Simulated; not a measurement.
CuI (wurtzite)

```xyz
4
Lattice="4.1865 0.0000 0.0000 -2.0933 3.6256 0.0000 0.0000 0.0000 6.8972" Properties=species:S:1:pos:R:3 pbc="T T T"
Cu     2.0933     1.2085     6.0262
Cu     0.0000     2.4171     2.5776
I      2.0933     1.2085     3.4575
I      0.0000     2.4171     0.0089
```

This relaxed cell (volume V₀) is scaled evenly in all directions, its shape held. The atoms relax within the cell's symmetry.

Level of theory: PBEsol (plane waves to 420 eV, PAW, scalar-relativistic). k mesh 9×9×5 (Γ-centred), Fermi-Dirac smearing 0.05 eV. E stands for the smeared free energy. Compression counts positive. With the shape held, the modulus is that of even scaling; a crystal free to change shape is softer. CuI is run without spin polarisation. CuI was relaxed with its symmetry unable to fall. Spin-orbit coupling is left out, though I is heavy. The PAW data are the program's earlier set. This is one of several known forms of CuI; the measured ambient cells at hand have space group No. 156 or 216. ΔE is measured from the relaxed starting cell.

```csv
V (Å³/atom),ΔE (meV/atom)
24.603,16.4
24.995,9.0
25.388,3.9
25.781,0.9
26.173,0.0
26.566,0.9
26.958,withheld
27.351,7.4
27.744,12.8
```

**Question.** Fit a third-order Birch-Murnaghan form (E₀, V₀, B₀, B₀′ free) to the given rows and predict ΔE at V = 26.958.

**Answer.** Least squares on the 8 given rows: ΔE = E₀ + (9V₀B₀/16)·y²·[2 + (B₀′ − 4)y], y = (V₀/V)^(2/3) − 1, with V₀ = 26.177 Å³/atom, B₀ = 49.09 GPa (160.2 GPa = 1 eV/Å³; the term in eV is multiplied by 1000), B₀′ = 5.01, E₀ = 0.01 meV/atom; root-mean-square residual 0.03 meV/atom. At 26.958 the fit gives 3.4 meV/atom; the calculation gives 3.4 meV/atom, the same to the digits shown. For the pressure the fit gives -1.34 GPa against the computed -1.35 GPa.

(A scan under strain: stresses follow from slopes of the energy per volume, elastic moduli from its curvatures.)
